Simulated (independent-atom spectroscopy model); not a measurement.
**EuSi₂PdAu: X-ray fluorescence**

Material: EuSi₂PdAu, density 8.914 g/cm³ (from a DFT-relaxed cell). Calculated with the Sherman equation for a thick sample under monochromatic light: primary fluorescence only, ideal detector. Only a fixed set of main lines is modelled (Kα, Kβ; from Sc Lℓ, Lη, Lα, Lβ1-4,6,15, Lγ1-3; from Gd Mα and Mβ, which are rough), and Siegbahn partners within 80 eV are merged at their weighted mean. Lines under 1 keV or 0.3 % are left out.

Conditions: 40 keV photons, incidence 45°, take-off 45° from the surface.

| energy (keV) | assignment | relative intensity | depth (μm) |
| --- | --- | --- | --- |
| 5.843 | Eu Lα1,2 | 0.91 | 2.1 |
| 6.457 | Eu Lβ1 | 0.76 | 2.7 |
| 6.571 | Eu Lβ3 | 0.34 | 2.9 |
| 8.494 | Au Lℓ | 0.47 | 3.3 |
| 9.628 | Au Lα2 | 1.3 | 4.5 |
| 9.713 | Au Lα1 | 11.6 | 4.6 |
| 11.205 | Au Lβ4 | 1.7 | 6.5 |
| 11.443 | Au Lβ1 | 10.6 | 6.8 |
| 11.583 | Au Lβ2,15 | 3.7 | 7.0 |
| 11.610 | Au Lβ3 | 2.1 | 7.1 |
| 13.382 | Au Lγ1 | 2.2 | 7.1 |
| 13.709 | Au Lγ2 | 0.49 | 7.5 |
| 13.807 | Au Lγ3 | 0.53 | 6.5 |
| 21.020 | Pd Kα2 | 52.1 | 15 |
| 21.177 | Pd Kα1 | 100.0 | 16 |
| 23.809 | Pd Kβ1,3 | 34.2 | 20 |
| 24.299 | Pd Kβ2 | 6.0 | 21 |

The depth is the 1/e sampling depth of each line in this geometry.

No peak is listed for Si: its lines are not excited, lie outside the range or fall under the cut.
